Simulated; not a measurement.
Relaxed-ion elastic tensor of Fe3Si in space group Fm-3m (No. 225; Fe on 8c, Fe on 4b, Si on 4a) in GPa (Voigt order), plane-wave PAW PBE; density 7.39 g/cm³, 10.99 Å³ per atom.

|  | 1 | 2 | 3 | 4 | 5 | 6 |
|---|---|---|---|---|---|---|
| 1 | 271 | 173 | 173 | 0.0 | 0.0 | 0.0 |
| 2 | 173 | 271 | 173 | 0.0 | 0.0 | 0.0 |
| 3 | 173 | 173 | 271 | 0.0 | 0.0 | 0.0 |
| 4 | 0.0 | 0.0 | 0.0 | 147 | 0.0 | 0.0 |
| 5 | 0.0 | 0.0 | 0.0 | 0.0 | 147 | 0.0 |
| 6 | 0.0 | 0.0 | 0.0 | 0.0 | 0.0 | 147 |

Q: Is the crystal mechanically stable?

A: Yes: the smallest eigenvalue of C is 97.8 GPa.

Q: Work out the Voigt, Reuss and Hill averages.

A: K_V = 206, K_R = 206, K_H = 206; G_V = 108, G_R = 81.5, G_H = 94.6 GPa.

Q: Give Young's modulus, Poisson's ratio, Pugh's ratio and the universal anisotropy index.

A: E = 9KG/(3K + G) = 246 GPa; ν = 0.30; K/G = 2.18 (ductile by the Pugh limit of 1.75); A_U = 5G_V/G_R + K_V/K_R − 6 = 1.60.

Q: Estimate the sound speeds and the Debye temperature.

A: v_l = √((K + 4G/3)/ρ) = 6700 m/s, v_t = √(G/ρ) = 3580 m/s, mean 4000 m/s; Θ = (h/k)(3n/4πV)^(1/3) v_m = 535 K.

The first step of the workflow began from a Materials Project structure, measured or hypothetical; the Crystallography Open Database files this formula in space group No. 225, but the cells were not matched. Its standing as an ambient phase is unchecked. Symmetry was held in the PBE relaxation; whether a distortion lowers the energy is not shown. Magnetic state: ferromagnetic, chosen from 3 collinear starts compared on coarse meshes (ties went to the first, and starts can fall back to one state), not a proven ground state. As this level gives no gap, shear constants depend on the k-mesh and smearing (Fermi–Dirac, 0.1 eV here). On the denser mesh and wider smearing of the elastic run this cell carries a stress of 0.4 GPa.

Potentials: the later of the program's two PAW sets.
